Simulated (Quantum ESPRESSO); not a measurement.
Field gradients of TlI from PBE PAW (JTH datasets; density from pw.x of a modified build of Quantum ESPRESSO, gradients reconstructed from it by a script), 20 Ha, k-mesh 5×5×5 through Γ:

```xyz
2
Lattice="4.2170 0.0000 0.0000 0.0000 4.2170 0.0000 0.0000 0.0000 4.2806" Properties=species:S:1:pos:R:3 pbc="T T T"
Tl     0.0000     0.0000     0.0000
I      2.1085     2.1085     2.1403
```
The cell was made here from a computed Materials Project entry: strained by +1 % along the cube axis and by -0.5 % across it, atoms relaxed (PBE without dispersion, pw.x of Quantum ESPRESSO, symmetry kept). The parent is TlI in Pm-3m; whether this form has been observed was not checked. Stability against distortions was not tested.

Vzz is the sum of three terms, each taken along its main axis: the smooth valence density, the ions (nucleus and frozen core) with the augmentation charges of all other spheres, and the all-electron minus smooth density in the atom's own sphere. The split hangs on the datasets.  Cores are frozen. I had no test against all-electron runs. Spin–orbit coupling is left out, a limit on I.

```tsv
site	smooth valence density	ions and other spheres	own sphere	Vzz (a.u.)
I (atom 2)	0.002	-0.001	?	?
```

Some entries are withheld; supply them.


- I (atom 2), own sphere: 0.147
- I (atom 2), Vzz (a.u.): 0.148
